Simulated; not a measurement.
SnMo3C (anti-perovskite, Pm-3m) is relaxed with DFT-PBE with PAW potentials. What lattice parameters of the conventional cell result?

a = 4.212 Å.

Is it a metal or does it have a gap at this level?

No gap at this level.

The start of the workflow was typed in or built on a structure type; neither database checked (COD, Materials Project) lists it. Whether it is the stable phase at ambient conditions was not checked. The PBE relaxation kept the symmetry of its start; whether a distortion lowers the energy is not shown. The run is not spin-polarised. Scalar-relativistic: spin–orbit coupling is off unless named, which matters more the heavier the elements.

Potentials: the earlier of the program's two PAW sets.
